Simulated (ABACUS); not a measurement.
ABACUS run on SiC (F-43m, 8 atoms in the cell; from Materials Project mp-8062, changed as shown): self-consistent single point.

Method: LDA (PW92), numerical atomic orbitals SZP (confined pseudo-atomic orbitals with Gaussian additions; energy shift 0.01 Ry), PseudoDojo 0.4 standard norm-conserving LDA (tails mended) pseudopotentials (ABACUS).

The change in words: lattice scaled by 0.98. Reference geometry (F-43m):
```
SiC
1.0
    4.35399     0.00000     0.00000
    0.00000     4.35399     0.00000
    0.00000     0.00000     4.35399
Si C
4 4
Cartesian
  1.08850   1.08850   3.26549
  1.08850   3.26549   1.08850
  3.26549   1.08850   1.08850
  3.26549   3.26549   3.26549
  0.00000   0.00000   0.00000
  0.00000   2.17699   2.17699
  2.17699   0.00000   2.17699
  2.17699   2.17699   0.00000
```

Reference input (self-consistent single point, DFT, LDA (PW92), numerical atomic orbitals SZP (confined pseudo-atomic orbitals with Gaussian additions; energy shift 0.01 Ry), PseudoDojo 0.4 standard norm-conserving LDA (tails mended) pseudopotentials): basis = SZP numerical atomic orbitals, energy shift 0.01 Ry; KPT = Gamma 6 6 6 0 0 0; basis_type = lcao; dft_functional = PWLDA; ecutwfc = 100 Ry; smearing_method = fd; smearing_sigma = 0.000734986 Ry; potentials = PseudoDojo 0.4 standard norm-conserving LDA (tails mended); symmetry = 1; symmetry_prec = 1e-05; ks_solver = genelpa; scf_nmax = 100. This run's input differs from it in these lines:

```diff
@@ -34,5 +34,5 @@
 LATTICE_VECTORS
-   8.2278486494    0.0000000000    0.0000000000
-   0.0000000000    8.2278486494    0.0000000000
-   0.0000000000    0.0000000000    8.2278486494
+   8.0632912984    0.0000000000    0.0000000000
+   0.0000000000    8.0632912984    0.0000000000
+   0.0000000000    0.0000000000    8.0632912984
 
@@ -44,6 +44,6 @@
 4
-   2.0569621623    2.0569621623    6.1708864870 1 1 1
-   2.0569621623    6.1708864870    2.0569621623 1 1 1
-   6.1708864870    2.0569621623    2.0569621623 1 1 1
-   6.1708864870    6.1708864870    6.1708864870 1 1 1
+   2.0158228246    2.0158228246    6.0474684738 1 1 1
+   2.0158228246    6.0474684738    2.0158228246 1 1 1
+   6.0474684738    2.0158228246    2.0158228246 1 1 1
+   6.0474684738    6.0474684738    6.0474684738 1 1 1
 
@@ -53,5 +53,5 @@
    0.0000000000    0.0000000000    0.0000000000 1 1 1
-   0.0000000000    4.1139243247    4.1139243247 1 1 1
-   4.1139243247    0.0000000000    4.1139243247 1 1 1
-   4.1139243247    4.1139243247    0.0000000000 1 1 1
+   0.0000000000    4.0316456492    4.0316456492 1 1 1
+   4.0316456492    0.0000000000    4.0316456492 1 1 1
+   4.0316456492    4.0316456492    0.0000000000 1 1 1
 # file: KPT
```

Log, with long lists cut:

```
 SELF-CONSISTENT
 -------------------------------------------

                  longest orb rcut (Bohr) = 6.9
   longest nonlocal projector rcut (Bohr) = 1.94
                     search radius (Bohr) = 17.7

                          real space grid = [ 54, 54, 54 ]
                                 init_chg = atomic

 LCAO ALGORITHM --------------- ION=   1  ELEC=   1--------------------------------

 Density error is 0.257595232245
 E_KohnSham     -81.9926839463       -1115.5676959827
 E_Fermi        0.7267248874         9.8875993465

 LCAO ALGORITHM --------------- ION=   1  ELEC=   2--------------------------------

   [... lines left out ...]

   [... 5 blocks of this kind left out ...]

 LCAO ALGORITHM --------------- ION=   1  ELEC=   8--------------------------------

 Density error is 5.99275564122e-07
 E_KohnSham     -82.1487764371       -1117.6914432725
 E_Fermi        0.7767848033         10.5686994441

 LCAO ALGORITHM --------------- ION=   1  ELEC=   9--------------------------------

 Density error is 2.10566013039e-08
 E_KohnSham     -82.1487764371       -1117.6914432725
 E_KS(sigma->0) -82.1487764371       -1117.6914432725
 E_entropy(-TS) 0.0000000000         0.0000000000
 E_Fermi        0.7767849370         10.5687012638
 charge density convergence is achieved
 final etot is -1117.6914433 eV
 EFERMI = 10.568701264 eV

 STATE ENERGY(eV) AND OCCUPATIONS    NSPIN == 1
   [... 23 lines left out ...]

 TOTAL-FORCE (eV/Angstrom)
                       Si1         0.0000000000         0.0000000000         0.0000000000
                       Si2         0.0000000000         0.0000000000         0.0000000000
                       Si3         0.0000000000         0.0000000000         0.0000000000
                       Si4         0.0000000000         0.0000000000         0.0000000000
                        C1         0.0000000000         0.0000000000         0.0000000000
                        C2         0.0000000000         0.0000000000         0.0000000000
                        C3         0.0000000000         0.0000000000         0.0000000000
   [... lines left out ...]

 TOTAL-STRESS (KBAR)
       220.0868205636         0.0000000000         0.0000000000
         0.0000000000       220.0868205636        -0.0000000000
         0.0000000000        -0.0000000000       220.0868205636
 TOTAL-PRESSURE: 220.086821 KBAR

 --------------------------------------------
 !FINAL_ETOT_IS -1117.6914432724715880 eV
 --------------------------------------------
```

The run converged in 9 iterations. Against the reference run the free energy goes up by 53.0 meV/atom, the pressure goes from 6.68 to 22.01 GPa and the gap on the mesh goes from 1.468 to 1.427 eV.

The atom-centred basis is finite, which shifts total energies, pressures and gaps against plane waves. A single-zeta basis is rough, for pressures and forces above all. The structure comes from a collection of computed structures, made at another level of theory; the collection holds predicted forms beside known ones. At this pressure the cell is far from its equilibrium volume at this level.

The atomic orbitals were generated for these runs; they are not ABACUS's published sets and were checked against plane waves on a few crystals only.

“Tails mended”: in these copies of the files the far tail of each local potential was reset to the Coulomb form.
